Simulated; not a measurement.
HoN:
```cif
data_HoN
_chemical_formula_sum 'Ho1 N1'
_space_group_name_H-M_alt 'P 1'
_space_group_IT_number 1
_cell_length_a 3.43261
_cell_length_b 3.43261
_cell_length_c 3.43261
_cell_angle_alpha 60.000
_cell_angle_beta 60.000
_cell_angle_gamma 60.000
loop_
_space_group_symop_operation_xyz
  'x, y, z'
loop_
_atom_site_label
_atom_site_type_symbol
_atom_site_fract_x
_atom_site_fract_y
_atom_site_fract_z
_atom_site_occupancy
Ho1 Ho 0.00000 0.00000 0.00000 1
N1 N 0.50000 0.50000 0.50000 1
```
Starting moments (μB, in the order of the atoms Ho N): 4.0 0.0.

Relaxed with r²SCAN.

Problem. Tabulate the valence density and the electron localisation function along the shortest Ho–N contact (2.43 Å), DFT-r²SCAN with PAW potentials.

Solution. 

| distance from Ho (Å) | density (e/Å³) | ELF |
|---|---|---|
| 0.24 | 22.46 | 0.57 |
| 0.36 | 15.13 | 0.74 |
| 0.49 | 9.11 | 0.81 |
| 0.61 | 5.07 | 0.81 |
| 0.73 | 2.68 | 0.75 |
| 0.85 | 1.39 | 0.60 |
| 0.97 | 0.76 | 0.36 |
| 1.09 | 0.48 | 0.17 |
| 1.21 | 0.37 | 0.14 |
| 1.33 | 0.39 | 0.25 |
| 1.46 | 0.49 | 0.52 |
| 1.58 | 0.69 | 0.73 |
| 1.70 | 1.04 | 0.81 |
| 1.82 | 1.58 | 0.81 |
| 1.94 | 2.34 | 0.75 |
| 2.06 | 3.08 | 0.57 |
| 2.18 | 3.47 | 0.28 |

The density is the valence pseudo-density with augmentation charge, so density and ELF within about 1 Å of a nucleus are not all-electron values.

Space group Fm-3m (rock salt). The workflow started from an entry of the Crystallography Open Database (COD). Its standing as an ambient phase is unchecked. Symmetry was held in the r²SCAN relaxation; whether a distortion lowers the energy is not shown. The final state is ferromagnetic, the only order run, not a proven ground state. The cell computed holds one magnetic atom, so no antiferromagnetic order was within reach. The 4f shell is in the valence, and the state reached may lie above the lowest one. Other orbital occupations within this spin state were not tried. No Hubbard U is applied. Spin–orbit coupling is left out wherever it is not named.

Potentials: the later of the program's two PAW sets.
